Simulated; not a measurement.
ScOF in space group P4/nmm (No. 129; Sc on 2c, O on 2b, F on 2a) under volume change, PBEsol (plane waves, PAW), shape and atoms relaxed at each volume.

| V (Å³/atom) | E − E(relaxed) (meV/atom) | P (GPa) | gap on the k-mesh (eV) |
|---|---|---|---|
| 9.890 | 51.4 | 18.32 | 4.56 |
| 10.216 | 21.5 | 11.20 | 4.51 |
| 10.542 | ? | ? | ? |
| 10.868 | 0.0 | -0.02 | 4.42 |
| 11.194 | 4.6 | -4.41 | 4.38 |
| 11.520 | ? | ? | ? |
| 11.846 | 37.4 | -11.36 | 4.28 |

**Question.** Fill in the missing entries.

**Answer.** 
- 10.542, E − E(relaxed) (meV/atom): 5.1
- 10.542, P (GPa): 5.14
- 10.542, gap on the k-mesh (eV): 4.47
- 11.520, E − E(relaxed) (meV/atom): 17.5
- 11.520, P (GPa): -8.16
- 11.520, gap on the k-mesh (eV): 4.33

**Question.** What does a third-order Birch–Murnaghan fit give for V₀, B₀ and B′?

**Answer.** V₀ = 10.87 Å³/atom, B₀ = 159 GPa, B′ = 4.3.

**Question.** How does the gap respond to pressure near equilibrium?

**Answer.** dE_g/d ln V ≈ -1.6 eV, so dE_g/dP = −(dE_g/d ln V)/B₀ ≈ 9.9 meV/GPa (for the gap sampled on this mesh).

The workflow started from a Materials Project entry (that database holds measured and hypothetical structures alike); the Crystallography Open Database copy checked does not list it. Whether it is the stable phase at ambient conditions was not checked. The PBEsol relaxation kept the symmetry of its start. At this level the phase is dynamically unstable (imaginary phonons). No spin polarisation was allowed.

Potentials: the later of the program's two PAW sets.
